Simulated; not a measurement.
Q: Os (hcp (Mg type), P6_3/mmc) is relaxed with plane-wave PAW PBEsol. What lattice parameters of the conventional cell result?

A: a = 2.729 Å, c = 4.310 Å.

Symmetry was held in the PBEsol relaxation. No spin polarisation was allowed. Axis ratios of metals converge slowly with the k-mesh, so a and c are less sure than the volume. Scalar-relativistic: spin–orbit coupling is off unless named, which matters more the heavier the elements.

Potentials: the earlier of the program's two PAW sets. The files were generated under PBE; for other functionals the program regenerates the frozen cores, and for LDA and PBEsol the local potential too.
